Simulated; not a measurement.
AlCo$_{3}$ (Cu3Au type, Pm-3m), the unnamed program at the r²SCAN level (PAW), all energies at zero smearing, with the estimated change up to a 700 eV cutoff added, with one set of potentials and settings (totals compare only within such a set). Cell of 4 atoms (1 Al, 3 Co): -15935.734 eV.

```
element                             reference phase  E (eV/atom)
-------  ------------------------------------------  -----------
Al                       Fm-3m, 1 atoms in the cell    -540.4083
Co       Fm-3m, 1 atoms in the cell, spin-polarised   -5131.5584
```

Formation energy per atom, worked out: (-15935.734 − 1×(-540.4083) − 3×(-5131.5584))/4 = -0.163 eV/atom (-16 kJ per mol of atoms), at 0 K, without zero-point energy or fitted corrections.

The first step of the workflow began from a Materials Project structure, measured or hypothetical; the Crystallography Open Database copy checked does not list it. Its standing as an ambient phase is unchecked. The cell was relaxed with r²SCAN under the symmetry of its start; its stability against distortions is not shown here. The final state is ferromagnetic, chosen from 4 collinear starts compared on coarse meshes (ties went to the first, and starts can fall back to one state), not a proven ground state. Other orbital occupations within this spin state were not tried. The references are the lowest solids computed at this level, not always the standard phases.

Potentials: the later of the program's two PAW sets.
